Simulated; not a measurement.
A run. Input:

Input:
```yaml
crystal:
  lattice:
    - [3.3369895675, 0.0, 0.0]
    - [-1.6684947837, 2.8899177376, 0.0]
    - [0.0, 0.0, 4.65094]
  atoms:
    - { symbol: B, position: [0.0, 0.0, 0.0] }
    - { symbol: B, position: [0.0, 0.0, 0.5] }
    - { symbol: As, position: [0.3333333333, 0.6666666667, 0.25] }
    - { symbol: As, position: [0.6666666667, 0.3333333333, 0.75] }
kpoints:
  mp_grid: { grid: [8, 8, 5] }
basis: { xc_grid: 2 }
hamiltonian:
  xc: pbe
  pseudopotentials: { kind: paw }
scf:
  occupations: { method: gaussian, width: 0.05 }
relax:
  f_tol: 0.02
  max_steps: 150
  cell: {}
output: { eigenvalues: true }
```

Output (shortened):

```
Pseudopotential: B, paw, valence charge 3
Pseudopotential: As, paw, valence charge 15
Functional definition: PBE
Crystal: 4 atoms, lattice volume = 44.852 Å³
Basis set: ecut = 420 eV, 915 PW (Γ), exchange–correlation on 48×48×64 points (8 copies of the dense FFT grid, shifted against one another)
Bands: 22, of which v1, the nominal top of the filled ones, is band 18 counted from 1 (17 counted from 0)
Symmetry: 24 space group operations
Space group: P63/mmc (ITA 194), of the structure as read, at distance tolerance 3.6e-5 Å
k-points: 30 of 320
SCF 1 converged in 7 iterations: F = -10019.610938 eV  dr2 = 3.24e-9
relax step   1: F+E_penalty+E_count = -10019.61093766 eV  Δ(F+E_penalty+E_count) = +0.000e0 eV  max|allowed force component| = 2.139e-17 eV/Å  Δτ_max = 0.0000 Å  P = +20.003 GPa  Ω = 44.852 Å³  (7 SCF iters, dr2 threshold 1.00e-7 eV, accepted)
Crystal: 4 atoms, lattice volume = 47.581 Å³
Basis set: ecut = 420 eV, 917 PW (Γ), exchange–correlation on 48×48×64 points (8 copies of the dense FFT grid, shifted against one another)
SCF 2 converged in 6 iterations: F = -10020.005839 eV  dr2 = 1.83e-7
relax step   2: F+E_penalty+E_count = -10020.00583905 eV  Δ(F+E_penalty+E_count) = -3.949e-1 eV  max|allowed force component| = 2.660e-17 eV/Å  Δτ_max = 0.0000 Å  P = +8.962 GPa  Ω = 47.581 Å³  energy of the carried Pulay correction = -1.884e-3 eV  (6 SCF …
Crystal: 4 atoms, lattice volume = 49.425 Å³
Basis set: ecut = 420 eV, 953 PW (Γ), exchange–correlation on 48×48×64 points (8 copies of the dense FFT grid, shifted against one another)
SCF 3 converged in 6 iterations: F = -10020.190326 eV  dr2 = 3.73e-7
relax step   3: F+E_penalty+E_count = -10020.19032560 eV  Δ(F+E_penalty+E_count) = -1.845e-1 eV  max|allowed force component| = 3.354e-17 eV/Å  Δτ_max = 0.0000 Å  P = +2.730 GPa  Ω = 49.425 Å³  energy of the carried Pulay correction = -3.156e-3 eV  (6 SCF …
Crystal: 4 atoms, lattice volume = 50.197 Å³
Basis set: ecut = 420 eV, 989 PW (Γ), exchange–correlation on 48×48×64 points (8 copies of the dense FFT grid, shifted against one another)
SCF 4 converged in 7 iterations: F = -10020.237466 eV  dr2 = 1.89e-8
relax step   4: F+E_penalty+E_count = -10020.23746581 eV  Δ(F+E_penalty+E_count) = -4.714e-2 eV  max|allowed force component| = 4.279e-17 eV/Å  Δτ_max = 0.0000 Å  P = -0.016 GPa  Ω = 50.197 Å³  energy of the carried Pulay correction = -3.721e-3 eV  (7 SCF …
Crystal: 4 atoms, lattice volume = 50.098 Å³
Basis set: ecut = 420 eV, 991 PW (Γ), exchange–correlation on 48×48×64 points (8 copies of the dense FFT grid, shifted against one another)
SCF 5 converged in 5 iterations: F = -10020.234614 eV  dr2 = 9.35e-8
relax step   5: F+E_penalty+E_count = -10020.23461389 eV  Δ(F+E_penalty+E_count) = +2.852e-3 eV  max|allowed force component| = 3.123e-17 eV/Å  Δτ_max = 0.0000 Å  P = -0.145 GPa  Ω = 50.098 Å³  energy of the carried Pulay correction = -3.758e-3 eV  (5 SCF …
Crystal: 4 atoms, lattice volume = 50.142 Å³
SCF 6 converged in 8 iterations: F = -10020.242884 eV  dr2 = 1.60e-12
relax step   6: F+E_penalty+E_count = -10020.24288445 eV  Δ(F+E_penalty+E_count) = -5.419e-3 eV  max|allowed force component| = 2.776e-17 eV/Å  Δτ_max = 0.0000 Å  P = -0.116 GPa  Ω = 50.142 Å³  energy of the carried Pulay correction = -3.732e-3 eV  (8 SCF iters, accepted)
Crystal: 4 atoms, lattice volume = 50.121 Å³
SCF 7 converged in 3 iterations: F = -10020.243057 eV  dr2 = 5.73e-8
relax step   7: F+E_penalty+E_count = -10020.24305667 eV  Δ(F+E_penalty+E_count) = -1.722e-4 eV  max|allowed force component| = 5.840e-17 eV/Å  Δτ_max = 0.0000 Å  P = -0.067 GPa  Ω = 50.121 Å³  energy of the carried Pulay correction = -3.715e-3 eV  (3 SCF …
Crystal: 4 atoms, lattice volume = 50.094 Å³
SCF 8 converged in 4 iterations: F = -10020.243099 eV  dr2 = 2.76e-8
relax step   8: F+E_penalty+E_count = -10020.24309883 eV  Δ(F+E_penalty+E_count) = -4.216e-5 eV  max|allowed force component| = 2.255e-17 eV/Å  Δτ_max = 0.0000 Å  P = +0.024 GPa  Ω = 50.094 Å³  energy of the carried Pulay correction = -3.692e-3 eV  (4 SCF …
Crystal: 4 atoms, lattice volume = 50.078 Å³
SCF 9 converged in 3 iterations: F = -10020.243124 eV  dr2 = 1.46e-8
relax step   9: F+E_penalty+E_count = -10020.24312438 eV  Δ(F+E_penalty+E_count) = -2.556e-5 eV  max|allowed force component| = 4.799e-17 eV/Å  Δτ_max = 0.0000 Å  P = +0.051 GPa  Ω = 50.078 Å³  energy of the carried Pulay correction = -3.685e-3 eV  (3 SCF …
Crystal: 4 atoms, lattice volume = 50.101 Å³
SCF 10 converged in 4 iterations: F = -10020.243115 eV  dr2 = 1.40e-9
relax step  10: F+E_penalty+E_count = -10020.24311517 eV  Δ(F+E_penalty+E_count) = +9.217e-6 eV  max|allowed force component| = 3.238e-17 eV/Å  Δτ_max = 0.0000 Å  P = -0.005 GPa  Ω = 50.101 Å³  energy of the carried Pulay correction = -3.699e-3 eV  (4 SCF …
Crystal: 4 atoms, lattice volume = 50.101 Å³
Basis set: ecut = 420 eV, 989 PW (Γ), exchange–correlation on 48×48×72 points (8 copies of the dense FFT grid, shifted against one another)
SCF 11 converged in 6 iterations: F = -10020.255565 eV  dr2 = 1.21e-11
relax step  11: F+E_penalty+E_count = -10020.25556528 eV  Δ(F+E_penalty+E_count) = -1.245e-2 eV  max|allowed force component| = 3.238e-17 eV/Å  Δτ_max = 0.0000 Å  P = +0.277 GPa  Ω = 50.101 Å³  stress off target by 7.02e-1 GPa  SCF on the basis re-selected at …
Crystal: 4 atoms, lattice volume = 50.204 Å³
SCF 12 converged in 4 iterations: F = -10020.255856 eV  dr2 = 6.98e-8
relax step  12: F+E_penalty+E_count = -10020.25585623 eV  Δ(F+E_penalty+E_count) = -2.909e-4 eV  max|allowed force component| = 2.544e-17 eV/Å  Δτ_max = 0.0000 Å  P = +0.026 GPa  Ω = 50.204 Å³  energy of the carried Pulay correction = -5.815e-5 eV  (4 SCF …
Crystal: 4 atoms, lattice volume = 50.219 Å³
SCF 13 converged in 3 iterations: F = -10020.255925 eV  dr2 = 6.71e-8
relax step  13: F+E_penalty+E_count = -10020.25592478 eV  Δ(F+E_penalty+E_count) = -6.855e-5 eV  max|allowed force component| = 2.776e-17 eV/Å  Δτ_max = 0.0000 Å  P = +0.012 GPa  Ω = 50.219 Å³  energy of the carried Pulay correction = -6.532e-5 eV  (3 SCF …
Crystal: 4 atoms, lattice volume = 50.264 Å³
SCF 14 converged in 5 iterations: F = -10020.255978 eV  dr2 = 1.78e-8
relax step  14: F+E_penalty+E_count = -10020.25597805 eV  Δ(F+E_penalty+E_count) = -5.327e-5 eV  max|allowed force component| = 4.163e-17 eV/Å  Δτ_max = 0.0000 Å  P = -0.052 GPa  Ω = 50.264 Å³  energy of the carried Pulay correction = -8.470e-5 eV  (5 SCF …
Crystal: 4 atoms, lattice volume = 50.231 Å³
SCF 15 converged in 4 iterations: F = -10020.256013 eV  dr2 = 4.26e-8
relax step  15: F+E_penalty+E_count = -10020.25601290 eV  Δ(F+E_penalty+E_count) = -3.485e-5 eV  max|allowed force component| = 5.435e-17 eV/Å  Δτ_max = 0.0000 Å  P = +0.018 GPa  Ω = 50.231 Å³  energy of the carried Pulay correction = -6.982e-5 eV  (4 SCF …
Crystal: 4 atoms, lattice volume = 50.248 Å³
SCF 16 converged in 4 iterations: F = -10020.256077 eV  dr2 = 1.37e-8
relax step  16: F+E_penalty+E_count = -10020.25607677 eV  Δ(F+E_penalty+E_count) = -6.387e-5 eV  max|allowed force component| = 4.163e-17 eV/Å  Δτ_max = 0.0000 Å  P = -0.001 GPa  Ω = 50.248 Å³  energy of the carried Pulay correction = -7.699e-5 eV  (4 SCF …
Crystal: 4 atoms, lattice volume = 50.248 Å³
SCF 17 converged in 5 iterations: F = -10020.256181 eV  dr2 = 5.33e-13
relax step  17: F+E_penalty+E_count = -10020.25618146 eV  Δ(F+E_penalty+E_count) = -1.047e-4 eV  max|allowed force component| = 4.163e-17 eV/Å  Δτ_max = 0.0000 Å  P = -0.001 GPa  Ω = 50.248 Å³  stress off target by 4.50e-3 GPa  SCF on the basis re-selected at …
SCF converged after 5 iterations
Stability not checked: this state was not tested for a lower state beside it, because too few of the mixer's solves of this state at the end of the SCF gave a …
Free energy (F): -10020.256181 eV
Harris-Foulkes:  -10020.256181 eV  (|F-HF|=3.64e-12)
Internal energy: -10020.253913 eV  (E = F + TS)
E sigma→0 (E₀):  -10020.255047 eV
Entropy (-TS):   -0.002268 eV (-0.567 meV/atom)
Fermi energy:    12.672790 eV
--- Per-component energies (eV) ---
  E_band       = -368.908364
  E_kinetic    = 293.926413
  E_local      = -3077.155399  (includes V_loc(G=0)·N_el)
  E_nonlocal   = -1314.369396
  E_hartree    = 1752.069527
  E_xc         = -221.096049
  E_vxc        = -232.977160  (∫ρ·V_xc dr)
  E_paw        = -3828.077195  (= ΣΔE_a)
  E_vpaw       = 457.528086  (= ΣTr[D̂ρ^β])
  E_aug_tail   = 0.000013  (compensation charges beyond the density's cutoff)
  E_ewald      = -3625.551827
  E_smearing   = -0.002268  (= −TS)
  E_closure    = 0.000000  (closes the sum)
  Σ components = -10020.256181   (vs F -10020.256181, Δ=0.00e0)
--- Forces (eV/Å), atoms counted from 1 ---
  atom   1  B      0.00000000     0.00000000     0.00000000
  atom   2  B      0.00000000     0.00000000     0.00000000
  atom   3  As     0.00000000     0.00000000     0.00000000
  atom   4  As     0.00000000     0.00000000     0.00000000
  max |Σ_I F_I| component: 4.63e-18 eV/Å
--- Stress (GPa, compression-positive) ---
       -0.003796       0.000000       0.000000
        0.000000      -0.003796       0.000000
        0.000000       0.000000       0.004502
  P = ⅓ Tr σ = -0.0010 GPa (-0.010 kbar)
--- Band table (eV; the first three rows and the last of 30) ---
  k-point 0: bands = ["-23.4702", "-23.4702", "-23.4685", "-23.4685", "-23.4664", "-23.4653", "-23.4653", "-23.4640", "-23.4561", "-23.4561", "-3.2412", "0.3987", "3.0158", "11.6781", "11.6781", "13.1105", "13.7384", "13.7384", "14.6147", "15.0764", "15.0764", "15.7262"]
  k-point 1: bands = ["-23.4708", "-23.4708", "-23.4691", "-23.4691", "-23.4662", "-23.4643", "-23.4637", "-23.4637", "-23.4566", "-23.4566", "-3.0540", "-0.4236", "4.1888", "11.5285", "11.8193", "11.8193", "13.4346", "13.4346", "15.0562", "15.3244", "15.3244", "15.6974"]
  k-point 2: bands = ["-23.4710", "-23.4710", "-23.4702", "-23.4702", "-23.4656", "-23.4648", "-23.4607", "-23.4607", "-23.4581", "-23.4581", "-2.4971", "-1.5912", "6.3907", "8.9427", "12.2229", "12.2229", "12.8172", "12.8172", "15.3835", "15.5891", "15.9481", "15.9481"]
  k-point 29: bands = ["-23.4701", "-23.4692", "-23.4679", "-23.4658", "-23.4648", "-23.4625", "-23.4596", "-23.4593", "-23.4532", "-23.4525", "1.4271", "1.6221", "3.8364", "4.4224", "6.1482", "6.6593", "11.2563", "11.9305", "13.5081", "13.6315", "15.0539", "16.4871"]
--- Relaxed structure (15 steps of the walk, 14 accepted, 2 SCFs on fresh bases) ---
  F+E_penalty+E_count = -10020.25618146 eV   max|allowed force component| = 4.163e-17 eV/Å   (the final SCF, on the basis selected at the relaxed cell)
  cell:  # Å, volume = 50.2478 Å³
    - [3.291448568086204, -2.847357314683649e-11, 0.0]
    - [-1.6457242840184432, 2.850478075226804, 0.0]
    - [0.0, 0.0, 5.355648861435161]
  atoms:
    - { symbol: B, position: [0.0, 0.0, 0.0] }
    - { symbol: B, position: [0.0, 0.0, 0.5] }
    - { symbol: As, position: [0.33333333333333337, 0.6666666666666667, 0.25] }
    - { symbol: As, position: [0.6666666666666667, 0.3333333333333333, 0.7500000000000001] }
```

Cost: around 40 core-seconds (rough) on shared cores.

Space group P6_3/mmc (NiAs type). The start of the workflow was typed in or built on a structure type; neither database checked (COD, Materials Project) lists it. It is not the phase usual at ambient conditions (space group No. 216). The PBE relaxation kept the symmetry of its start; its stability against distortions is not shown here. Its formation energy is positive at this level, so this hypothetical phase lies above the separate elements in energy. Scalar-relativistic: spin–orbit coupling is off unless named, which matters more the heavier the elements.

Potentials: the later of the program's two PAW sets.

The program is a plane-wave DFT code.
